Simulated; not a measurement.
**Molecular dynamics: SiAgF$_{5}$**

input.yaml:

```yaml
crystal:
  lattice:
    - [7.007995, 0.0, 0.0]
    - [0.0, 7.007995, 0.0]
    - [0.0, 0.0, 4.196324]
  atoms:
    - { symbol: F, position: [0.3136, 0.5914, 0.1984] }
    - { symbol: F, position: [0.9086, 0.3136, 0.1984] }
    - { symbol: F, position: [0.1864, 0.9086, 0.1984] }
    - { symbol: F, position: [0.5914, 0.1864, 0.1984] }
    - { symbol: F, position: [0.6864, 0.4086, 0.8016] }
    - { symbol: F, position: [0.0914, 0.6864, 0.8016] }
    - { symbol: F, position: [0.8136, 0.0914, 0.8016] }
    - { symbol: F, position: [0.4086, 0.8136, 0.8016] }
    - { symbol: F, position: [0.25, 0.25, 0.6934] }
    - { symbol: F, position: [0.75, 0.75, 0.3066] }
    - { symbol: Ag, position: [0.25, 0.25, 0.19236] }
    - { symbol: Ag, position: [0.75, 0.75, 0.80764] }
    - { symbol: Si, position: [0.25, 0.75, 0.0] }
    - { symbol: Si, position: [0.75, 0.25, 0.0] }
kpoints:
  mp_grid: { grid: [2, 2, 4] }
magnetization:
  spin_polarized: false
scf:
  occupations: { method: fermi_dirac, width: 0.1 }
  max_iter: 75
hamiltonian:
  pseudopotentials: { kind: paw }
  xc: pbe96
basis:
  ecutwfc: 420
md:
  timestep: 1.0
  n_steps: 8
  ensemble: nvt_langevin
  temperature: 1200.0
  initial_velocities: maxwell_boltzmann
  seed: 394782
```

Run with:

```bash
dft run input.yaml --threads 2 --pin off --max-ram 2560MiB --backend cpu --events-out ev --progress --plain --runs-dir out
```

Origin of the cell: a known structure type with other elements, at an estimated volume, so it need not be a known compound.

Output (shortened):

```
Error: YAML parse error: error: line 30 column 7: hamiltonian.xc: unknown variant `pbe96`, expected one of `lda`, `lda-pw`, `pw92`, `pbe`, `pbesol`, `rpbe`, `revpbe`, `blyp`, `pbe0`, `revpbe0`, `b3lyp`, `b3lyp5`, `hse06`, `wpbeh`, `hiss`, `lc_wpbe`, `cam_b3lyp`, `hf`, `r2scan`, `r2scanh`, `r2scan0`, `r2scan50`
  --> <input>:30:7
   |
28 | hamiltonian:
29 |   pseudopotentials: { kind: paw }
30 |   xc: pbe96
   |       ^ hamiltonian.xc: unknown variant `pbe96`, expected one of `lda`, `lda-pw`, `pw92`, `pbe`, `pbesol`, `rpbe`, `revpbe`, `blyp`, `pbe0`, `revpbe0`, `b3lyp`, `b3lyp5`, `hse06`, `wpbeh`, `hiss`, `lc_wpbe`, `cam_b3lyp`, `hf`, `r2scan`, `r2scanh`, `r2scan0`, `r2scan50`
31 | basis:
32 |   ecutwfc: 420
   |
```

The input was rejected before any iteration.

The input was spoiled on purpose: an unknown functional.

Time and hardware: the run behind this (14 atoms in its input) lasted 0.01 s of wall time on 2 threads (processor not recorded). The program was a development build.
